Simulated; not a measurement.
How far is this Sn4Bi2O from the hull?

The calculation used an electronic-structure code, DFT PBE, scalar-relativistic, plane waves, PAW. All cells share a 420 eV cutoff and Γ-centred k meshes spaced about 0.3 Å⁻¹ or finer (0.25 for metals, 2π included). No spin polarisation.

Formation energies are uncorrected and refer to the elements' standard structures at the same level (O₂ as a molecule). The references include grey tin.

These are static total energies at zero pressure. No dispersion correction is applied, so the spacing and binding between layers, chains or molecules are poorly described (SnO P4/nmm). Spin–orbit coupling, which can matter for Bi, is left out.

The competitors are the elements and 15 reference phases of this chemical system (from databases or known types, among them Bi13O20, Bi2O3, Bi2O5, Bi3O2, Bi4O7, BiO2, Sn2O, Sn3Bi), relaxed at the same level; other known phases may be missing.

The candidate was reached from: a cell proposed by chemical analogy.

```cif
data_structure
_symmetry_space_group_name_H-M 'P4/nmm:1'
_symmetry_Int_Tables_number 129
_cell_length_a 3.8143
_cell_length_b 3.8143
_cell_length_c 25.7522
_cell_angle_alpha 90.000
_cell_angle_beta 90.000
_cell_angle_gamma 90.000
_cell_volume 374.68
loop_
_atom_site_label
_atom_site_type_symbol
_atom_site_symmetry_multiplicity
_atom_site_Wyckoff_symbol
_atom_site_fract_x
_atom_site_fract_y
_atom_site_fract_z
_atom_site_occupancy
Sn1 Sn 2 c 0.00000 0.50000 0.04610 1
Sn2 Sn 2 c 0.50000 0.00000 0.77441 1
Sn3 Sn 2 c 0.00000 0.50000 0.70213 1
Sn4 Sn 2 c 0.00000 0.50000 0.53867 1
Bi1 Bi 2 c 0.00000 0.50000 0.84426 1
Bi2 Bi 2 c 0.50000 0.00000 0.61515 1
O1 O 2 a 0.50000 0.50000 0.00000 1
```

Task: Is it stable, and against what?

Result: Not stable. Its formation energy is -0.263 eV/atom. The lowest competing mixture at this composition is this:

```csv
phase,space group,source,share of atoms,ΔE_f (eV/atom)
Sn,-,element,0.4286,0.000
Bi,-,element,0.2857,-0.0015
SnO,P4/nmm (No. 129),COD,0.2857,-1.261
```

The lowest database cell of Bi (-0.0015) lies slightly below the reference, hence the non-zero entry.

The mixture lies at -0.361 eV/atom, and the candidate lies 98 meV/atom above it (97 meV/atom from unrounded values). The candidate matches no cell in the subsets of the Crystallography Open Database and the Materials Project at hand. It is metastable at best. Phonons aren't part of this comparison.
